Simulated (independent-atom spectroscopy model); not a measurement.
**X-ray fluorescence of TbSi₂Ru₂**

Material: TbSi₂Ru₂, density 8.542 g/cm³ (from a cell in the Crystallography Open Database). Calculated with the Sherman equation for a thick sample under monochromatic light: primary fluorescence only, ideal detector. Only a fixed set of main lines is modelled (Kα, Kβ; from Sc Lℓ, Lη, Lα, Lβ1-4,6,15, Lγ1-3; from Gd Mα and Mβ, which are rough), and Siegbahn partners within 80 eV are merged at their weighted mean. Lines under 1 keV or 0.3 % are left out.

Input settings:

```yaml
task: "xrf"
elements: ["Tb", "Si", "Ru"]
counts: [1, 2, 2]
density: 8.542   # g/cm^3
photon_energy: 40.0   # keV
incidence_angle: 60   # deg
take_off_angle: 40   # deg
```

Conditions: 40 keV photons, incidence 60°, take-off 40° from the surface.

```
energy (keV)  assignment  relative intensity  depth (μm)
       6.269    Tb Lα1,2                0.64         2.8
       6.977      Tb Lβ1                0.56         3.6
       7.097      Tb Lβ3                0.30         3.8
      19.150      Ru Kα2                52.0          21
      19.279      Ru Kα1               100.0          21
      21.649    Ru Kβ1,3                33.5          27
      22.074      Ru Kβ2                 5.6          28
```

The depth is the 1/e sampling depth of each line in this geometry.

Problem. How do the shares of the listed intensity compare with the atomic fractions?

Solution. Ru: 99.2 % of the intensity, 40.0 % of the atoms; Tb: 0.8 % of the intensity, 20.0 % of the atoms. Excitation, fluorescence yield and absorption in the matrix differ from line to line. No peak is listed for Si (not excited, outside the range or under the cut).
